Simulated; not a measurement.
The cell is COD entry 1533014, as deposited and not checked against the literature; nothing was relaxed. Its inner coordinates are ideal values, not refined ones.

Input and log of a run on Ge2W: DFT, PBE, all-electron PAW with datasets made for the crystal, scalar-relativistic.

Command: `dft run input.yaml --threads 1 --pin off --max-ram 3072MiB --backend cpu --events-out ev --progress --plain --runs-dir out` The run took 2.4 min on 1 thread of Arm Neoverse V1 (shared host), peak memory 1.9 GiB.

```yaml
crystal:
  lattice:
    - [-1.66, 1.66, 4.096]
    - [1.66, -1.66, 4.096]
    - [1.66, 1.66, -4.096]
  atoms:
    - { symbol: Ge, position: [0.3333, 0.3333, 0.0] }
    - { symbol: Ge, position: [0.6667, 0.6667, 0.0] }
    - { symbol: W, position: [0.0, 0.0, 0.0] }
kpoints:
  mp_grid: { grid: [15, 15, 15] }
  band_path:
    path:
      - [0.0, 0.0, 0.0]
      - [0.0, 0.0, 0.5]
      - [0.25, 0.25, 0.25]
      - [0.0, 0.5, 0.0]
      - [0.0, 0.0, 0.0]
      - [0.5, 0.5, -0.5]
      - [0.2910616398, 0.7089383602, -0.2910616398]
      - [-0.2910616398, 0.2910616398, 0.2910616398]
      - [0.0, 0.0, 0.0]
    npoints: 8
scf:
  occupations: { method: fermi_dirac, width: 0.05 }
hamiltonian:
  xc: pbe
  pseudopotentials: { kind: all_electron, datasets: crystal }
output:
  forces: true
  stress: true
  eigenvalues: true
  efg: { contact_densities: true }
```

What the program printed:

```
basis.fft_grid_basis auto: the FFT boxes are laid along the combinations [[1, 0, 1], [0, 1, 1], [0, 0, 1]] of the cell's own vectors, 3.320, 3.320 and 4.721 Å long. The dense box has 24×24×36 points. Along the cell's own vectors, as sized, it would have 36×36×36, 2.25 times as many. Of the 16 symmetry operations that the crystal satisfies within crystal.symmetry.tolerance (time reversal apart; of a slab, those that keep its plane) the dense box along the cell's own vectors carries 16, and the one as laid loses 12 of those. basis.fft_grid_basis: typed keeps the cell's own vectors: state it where this run's energies or levels are differenced outside the engine with another run's, or held beside a run that keeps those vectors.
hamiltonian.pseudopotentials.datasets: crystal makes datasets for this crystal and solves the spheres of its atoms anew in each pass: cutoff 440.0 eV, the density's 1760.0 eV; for an error of 0.50 meV an atom under PBE, 1.5 meV for the cell; an energy difference from a run of another recipe may be off by several times the error for the cell, under r2SCAN by more, where some 0.1 meV an atom stays at smaller errors; Ge in spheres of 1.339 Å, 14 of its electrons in bands; W in spheres of 1.376 Å, 28 of its electrons in bands
W: output.efg is read without spin–orbit coupling, which moves field gradients at and beside such atoms by some per cent and up to a factor of two; PAW files take it under magnetization.noncollinear and magnetization.spin_orbit
Engine: dft
Pseudopotentials: kind: all_electron
Pseudopotential: Ge, paw, valence charge 14, recommended cutoff 440 eV (normal), Koelling and Harmon's equation, gaussian nucleus
Pseudopotential: W, paw, valence charge 28, recommended cutoff 440 eV (normal), Koelling and Harmon's equation, gaussian nucleus
Functional definition: PBE
  parameter kappa = 0.804
  parameter beta = 0.06672455060314922
  exchange = pbe_x(kappa = kappa, mu = beta*pi^2/3)
  correlation = pbe_c(beta = beta)
Crystal: 3 atoms, lattice volume = 45.148 Å³
Basis set: ecut = 440 eV, 927 PW (Γ), FFT grids on a1+a3, a2+a3, a3, exchange–correlation on 48×48×72 points (8 copies of the dense FFT grid, shifted against one another)
Bands: 34, of which v1, the nominal top of the filled ones, is band 28 counted from 1 (27 counted from 0)
Symmetry: 16 space group operations
Space group: I4/mmm (ITA 139), of the structure as read, at distance tolerance 3.6e-5 Å
k-points: 288 of 3375
Non-local potential: Ge, projectors of the file, l = 0: 1, l = 1: 1, l = 2: 2
Non-local potential: W, projectors of the file, l = 0: 2, l = 1: 2, l = 2: 2, l = 3: 2
PAW form: soft (Blöchl's): semilocal exchange-correlation on the pseudo side does not see the compensation charge
PAW one-centre angular grid: Ge, 590 points (default); XC on its mesh's 1901 points in the sphere
PAW one-centre angular grid: W, 590 points (default); XC on its mesh's 1823 points in the sphere
Initial density: superposition of atomic densities (neutral atoms: chi_scale 0, normalization atom)
Initial wavefunctions: pseudopotential atomic-orbital guess
Functional: x = pbe(κ = 0.804, μ = 0.2195149727645171), c = pbe(β = 0.06672455060314922)
iter 1 solved again at ethr=6.52e-3 eV; its pass at ethr=1.00e-1 eV (dr2=3.65e0 eV) is discarded
SCF iter   1: F=—  HF=-553435.297227 eV  |F-HF|=—  |Δ(HF+E_count)|=         —  Δρ=7.18e-2  dr2=3.60e0  ethr=6.52e-3  ⟨swp⟩=2.7  Hψ=47418  notcnv=0
preconditioner: auto → Kerker (q_TF=auto, 2.828 Å⁻¹)  [metal: Δε(μ)=0.017 eV  Ē_g=25.481 eV  σ=0.050 eV  W_gap=0.08  n_scr=14 (ndim 8)  ℏωp=40.6 eV  f_vac=0.000  D(μ)=1.15/eV (n_scr^D=10)]
SCF iter   2: F=—  HF=-553434.742466 eV  |F-HF|=—  |Δ(HF+E_count)|=   5.55e-1  Δρ=3.94e-2  dr2=9.08e-1  ethr=6.42e-3  ⟨swp⟩=3.0  Hψ=20120  notcnv=0
iter 3 solved again at ethr=5.49e-5 eV; its pass at ethr=1.62e-3 eV (dr2=3.07e-2 eV) is discarded
SCF iter   3: F=—  HF=-553434.576260 eV  |F-HF|=—  |Δ(HF+E_count)|=   1.66e-1  Δρ=8.25e-3  dr2=3.22e-2  ethr=5.49e-5  ⟨swp⟩=2.9  Hψ=45161  notcnv=0  defer=11
SCF iter   4: F=—  HF=-553434.551358 eV  |F-HF|=—  |Δ(HF+E_count)|=   2.49e-2  Δρ=9.13e-3  dr2=4.26e-2  ethr=5.49e-5  ⟨swp⟩=3.1  Hψ=23144  notcnv=0  defer=3
SCF iter   5: F=—  HF=-553434.581730 eV  |F-HF|=—  |Δ(HF+E_count)|=   3.04e-2  Δρ=3.81e-3  dr2=7.19e-3  ethr=5.49e-5  ⟨swp⟩=3.1  Hψ=22190  notcnv=0  defer=2
SCF iter   6: F=—  HF=-553434.578313 eV  |F-HF|=—  |Δ(HF+E_count)|=   3.42e-3  Δρ=1.22e-3  dr2=7.65e-4  ethr=1.28e-5  ⟨swp⟩=3.0  Hψ=23816  notcnv=0  defer=2
SCF iter   7: F=—  HF=-553434.579261 eV  |F-HF|=—  |Δ(HF+E_count)|=   9.47e-4  Δρ=7.20e-4  dr2=3.06e-4  ethr=1.37e-6  ⟨swp⟩=3.0  Hψ=22867  notcnv=0
SCF iter   8: F=—  HF=-553434.578989 eV  |F-HF|=—  |Δ(HF+E_count)|=   2.71e-4  Δρ=2.43e-4  dr2=2.84e-5  ethr=5.47e-7  ⟨swp⟩=3.0  Hψ=26823  notcnv=0
SCF iter   9: F=—  HF=-553434.578964 eV  |F-HF|=—  |Δ(HF+E_count)|=   2.55e-5  Δρ=5.61e-5  dr2=1.26e-6  ethr=5.07e-8  ⟨swp⟩=3.0  Hψ=20882  notcnv=0
SCF iter  10: F=—  HF=-553434.579173 eV  |F-HF|=—  |Δ(HF+E_count)|=   2.09e-4  Δρ=1.66e-5  dr2=1.72e-7  ethr=2.24e-9  ⟨swp⟩=3.0  Hψ=23737  notcnv=0
SCF iter  11: F=-553434.579173 eV  HF=-553434.579173 eV  |F-HF|=1.94e-8  |Δ(HF+E_count)|=   8.02e-8  Δρ=5.52e-6  dr2=1.96e-8  ethr=3.08e-10  ⟨swp⟩=3.0  Hψ=19994  notcnv=0
SCF 1 converged in 11 iterations: F = -553434.579173 eV  dr2 = 1.96e-8
  Residual-converged pass: ⟨swp⟩=3.2  Hψ=17703  notcnv=0  max |occ|·‖R‖ = 6.4e-6 eV (tolerance 6.5e-6 eV)  dr2=2.02e-8  dr2_onsite=2.11e-8  max |Δocc| = 1.9e-9
  greatest PAW one-centre occupation: 1.002 electrons in one spin orbital (limit 2), on the W atom at site 2 (counted from 0), in its partial waves of l = 3
NSCF: frozen V_eff on 65 k-points
SCF converged after 11 iterations
Free energy (F): -553434.579173 eV
Harris-Foulkes:  -553434.579173 eV  (|F-HF|=1.94e-8)
Internal energy: -553434.571843 eV  (E = F + TS)
E sigma→0 (E₀):  -553434.575508 eV
Entropy (-TS):   -0.007330 eV (-2.443 meV/atom)
Past the cutoff: the bands carry plane waves up to 1.75 times it, of which those up to 1.5 times it add -0.000225 eV an atom, each by itself; the spheres take 0.000217 eV an atom off the energy for waves past 1.75 times it
By the cutoff:   a pressure is off by up to 0.007 GPa (1.2 times the spheres' own share and the shells' term, over an atom's volume, and 0.004 GPa: a bound that held against runs at twice the plane waves)
Past the cutoffs: a stress includes 0.0004 GPa for waves and charges beyond them, in addition to the slope of what the spheres take
In the spheres:  the bands' charges fall short by 1.8e-6 e at most (sound up to 1e-3)
Fermi energy:    21.545000 eV
--- Per-component energies (eV) ---
  The terms above E_closure are by the made datasets' own strengths, without shells solved beside the bands.
--- Forces (eV/Å), atoms counted from 1 ---
  atom   1  Ge     0.00000000     0.00000000     0.57879455
  atom   2  Ge    -0.00000000    -0.00000000    -0.57879455
  atom   3  W      0.00000000     0.00000000     0.00000000
  max |Σ_I F_I| component: 2.22e-16 eV/Å
--- Stress (GPa, compression-positive) ---
        4.081063       0.000000       0.000000
        0.000000       4.081063      -0.000000
        0.000000      -0.000000       4.793259
  P = ⅓ Tr σ = 4.3185 GPa (43.185 kbar)
--- PAW observables at the nuclei: V_zz in 10²¹ V/m², potentials from the cell's mean, atoms counted from 1 ---
  atom   1  Ge V_zz =    -1.284084   η = 0.0000   by run symmetry: allowed
            electrostatic potential = -4332.962374 V   contact ρ = 210321.240912 e/Å³
  atom   2  Ge V_zz =    -1.284084   η = 0.0000   by run symmetry: allowed
            electrostatic potential = -4332.962374 V   contact ρ = 210321.240912 e/Å³
  atom   3  W  V_zz =    -7.435734   η = -0.0000   by run symmetry: allowed
            electrostatic potential = -14813.701070 V   contact ρ = 8817597.258497 e/Å³
--- Band table (eV; the first three rows and the last of 288) ---
  k-point 0: bands = ["-52.4459", "-16.7284", "-16.6899", "-16.6899", "-6.7562", "-6.7562", "-6.7353", "-6.7350", "-6.7230", "-6.7230", "-6.7115", "-3.3146", "-3.3084", "-3.2555", "-3.2543", "-3.2543", "-3.2273", "-3.2024", "-3.2005", "-3.2005", "-3.1531", "7.3960", "15.2712", "16.6504", "18.7515", "18.9325", "18.9325", "22.2948", "23.6911", "25.0901"]
  k-point 1: bands = ["-52.4455", "-16.7271", "-16.6961", "-16.6955", "-6.7563", "-6.7562", "-6.7352", "-6.7348", "-6.7231", "-6.7230", "-6.7115", "-3.3158", "-3.3051", "-3.2586", "-3.2582", "-3.2539", "-3.2225", "-3.2095", "-3.2010", "-3.1930", "-3.1519", "7.5299", "15.3980", "16.3887", "18.6494", "18.7786", "19.2703", "21.7262", "23.3738", "24.8818"]
  k-point 2: bands = ["-52.4444", "-16.7236", "-16.7131", "-16.7112", "-6.7565", "-6.7564", "-6.7349", "-6.7342", "-6.7233", "-6.7231", "-6.7117", "-3.3217", "-3.2964", "-3.2660", "-3.2622", "-3.2520", "-3.2157", "-3.2141", "-3.2032", "-3.1857", "-3.1479", "7.9252", "15.7402", "15.9111", "17.9658", "18.8679", "19.8144", "20.4468", "22.9845", "24.8155"]
  k-point 287: bands = ["-52.4457", "-16.7360", "-16.6964", "-16.6895", "-6.7563", "-6.7560", "-6.7351", "-6.7347", "-6.7234", "-6.7233", "-6.7117", "-3.3410", "-3.3161", "-3.3075", "-3.2907", "-3.2867", "-3.1956", "-3.1726", "-3.1676", "-3.1600", "-3.1503", "9.3118", "10.7236", "18.3341", "19.1663", "20.6133", "20.9351", "21.0035", "21.1582", "22.5089"]
```
